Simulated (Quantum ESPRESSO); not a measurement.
```
CELL_PARAMETERS angstrom
      4.29765     0.00000     0.00000
     -2.14882     3.72187     0.00000
      0.00000     0.00000     7.00787
ATOMIC_POSITIONS crystal
  Cd 0.00000 0.00000 0.49023
  Cd 0.33333 0.66667 0.00964
  Se 0.33333 0.66667 0.62575
  S  0.00000 0.00000 0.12238
```
The geometry is a computed Materials Project entry, not a measured one. It is Cd2SeS in P3m1; whether this form has been observed was not checked. Stability against distortions was not tested.

A lattice sum over point charges, one formal value an element (Cd +2, Se -2, S -2), with no Sternheimer factor, costs far less than a self-consistent run. Taken along the main axis of each site's self-consistent tensor, it gives:

| site | V along that axis, point charges (a.u.) |
|---|---|
| Cd1 (atom 1) | -0.006 |
| Cd2 (atom 2) | 0.005 |
| Se (atom 3) | 0.003 |
| S (atom 4) | -0.002 |

### Question
How do the values of a PBE PAW density (pw.x of a modified build of Quantum ESPRESSO, JTH datasets) with the all-electron reconstruction of Petrilli and co-workers compare?

### Answer
| site | Vzz, PAW (a.u.) | PAW over point charges |
|---|---|---|
| Cd1 | -0.034 | 5.5 |
| Cd2 | 0.075 | 17 |
| Se | 0.249 | 78 |
| S | -0.093 | – |
  Cores are frozen. Against all-electron runs on small test molecules, this scheme's |Vzz| missed by −3 % on S. Cd, Se had no test against all-electron runs.
